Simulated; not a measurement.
Input and command of a plane-wave DFT calculation:

```yaml
crystal:
  lattice:
    - [5.3058142205, 0.0, 0.0]
    - [0.0, -4.4952536371, 4.6356370552]
    - [0.0, -4.4952536371, -4.6356370552]
  atoms:
    - { symbol: Ti, position: [0.25, 0.5, 0.0] }
    - { symbol: Ti, position: [0.75, 0.0, 0.5] }
    - { symbol: Ti, position: [0.0, 0.5, 0.5] }
    - { symbol: Ti, position: [0.5, 1.0, 0.0] }
    - { symbol: Sn, position: [0.75, 0.6708940683, 0.1708940683] }
    - { symbol: Sn, position: [0.25, 0.1708940683, 0.6708940683] }
    - { symbol: Sn, position: [0.75, 0.3291059317, 0.8291059317] }
    - { symbol: Si, position: [0.25, 0.8291059317, 0.3291059317] }
    - { symbol: Sn, position: [0.0, 0.8291059317, 0.8291059317] }
    - { symbol: Sn, position: [0.5, 0.3291059317, 0.3291059317] }
    - { symbol: Si, position: [0.0, 0.1708940683, 0.1708940683] }
    - { symbol: Si, position: [0.5, 0.6708940683, 0.6708940683] }
basis:
  ecutwfc: 420
kpoints:
  mp_grid: { grid: [8, 6, 6] }
hamiltonian:
  xc: pbe
scf:
  occupations: { method: gaussian, width: 0.1 }
output:
  forces: true
  stress: true
  eigenvalues: true
relax:
  adjacent_minimum: "off"
  f_tol: 0.015
  max_steps: 60
  cell: { stress_tol: 0.15 }
```

```bash
dft run input.yaml --threads 2 --pin off --max-ram 5120MiB --backend cpu --events-out ev --progress --plain --runs-dir out
```

Processor: Oxide Virtual Turin-like Processor (Zen 5), 2 threads, on a host shared with other jobs.

**Question.** Estimate time, memory and problem size.

**Answer.** About 8.1 min on 2 threads of Oxide Virtual Turin-like Processor (Zen 5), with other jobs on the host, peak memory 1.4 GiB. It solves 78 bands at 89 k points (the mesh reduced by symmetry) with about 4361 plane waves (on the last cell), in 54 SCF iterations over 8 ionic steps.
